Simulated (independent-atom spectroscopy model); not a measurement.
## Photoelectron survey of TiMo

Material: TiMo, density 7.47 g/cm³ (from a DFT-relaxed cell). Simulated survey. Each area is atoms × Dirac-Hartree-Slater cross section × dipole angular factor (unpolarised light) × TPP-2M mean free path, with flat transmission and tabulated elemental binding energies, so there are no chemical shifts. The TPP-2M gap parameter is set to 0, which shortens the paths if the solid is an insulator. At this photon energy non-dipole terms are ignored and TPP-2M is extrapolated. Listed are full shells bound by more than 14 eV, with kinetic energy above 150 eV and area above 1 % of the strongest (a doublet is listed only if both partners pass the cuts on binding and kinetic energy, and then whole if its stronger partner passes 1 %); Auger lines and the 2s levels of N, O and F are left out, and shallow levels are bands in real solids.

Input settings:

```yaml
task: "xps"
elements: ["Ti", "Mo"]
counts: [1, 1]
density: 7.47   # g/cm^3
photon_energy: 5414.7   # eV
source_analyser_angle: 54.7   # deg
valence_electrons: 10
tpp_gap_parameter: 0.0   # eV
```

Conditions: photon energy 5414.7 eV, 54.7° between source and analyser.

```csv
binding energy (eV),assignment,relative intensity
32.6,Ti 3p,1.3
35.5,Mo 4p3/2,3.3
37.6,Mo 4p1/2,1.8
58.7,Ti 3s,2.2
63.2,Mo 4s,3.0
227.9,Mo 3d5/2,5.3
231.1,Mo 3d3/2,3.7
394.0,Mo 3p3/2,21.8
411.6,Mo 3p1/2,12.0
453.8,Ti 2p3/2,6.7
460.2,Ti 2p1/2,3.6
506.3,Mo 3s,16.1
560.9,Ti 2s,14.7
2520.0,Mo 2p3/2,100.0
2625.0,Mo 2p1/2,53.7
2866.0,Mo 2s,49.9
4966.0,Ti 1s,35.6
```

Question: How do the shares of the listed intensity compare with the atomic fractions?

Answer: Mo: 80.8 % of the intensity, 50.0 % of the atoms; Ti: 19.2 % of the intensity, 50.0 % of the atoms. Subshell cross sections and mean free paths differ from peak to peak.
